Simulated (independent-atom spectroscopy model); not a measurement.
Model calculation of the angle-resolved photoelectron peak ratio of a uniform film on a substrate, with effective attenuation lengths from TPP-2M inelastic mean free paths (nominal band gaps) corrected for elastic scattering by the single-scattering albedo, Dirac-Hartree-Slater cross sections, magic-angle geometry in the dipole approximation. Angles are from the surface normal. Film NiO (5.87 g/cm³) on SiC (3.21 g/cm³), photon energy 1486.7 eV, peaks Ni 2p3/2 (film) and C 1s (substrate).

Attenuation lengths: 1.08 nm for the film peak in the film, 1.86 nm for the substrate peak in the film and 2.32 nm in the substrate.

**Question.** The model is R = R∞·[1 − exp(−d/(L_f cos θ))]/exp(−d/(L_s cos θ)), with L_f and L_s the lengths of the film and substrate peaks in the film, and R∞ = 6.537 the ratio of the two bulk signals. How thick is the film?

```tsv
emission angle (°)	film/substrate ratio
0	12.9
10	13.2
20	14.0
30	15.7
40	18.8
45	21.2
50	24.7
55	30.1
```

**Answer.** d = 1.7 nm. At normal emission 1 − exp(−d/L_f) = 0.793 and exp(−d/L_s) = 0.401, which gives R ≈ 12.9.
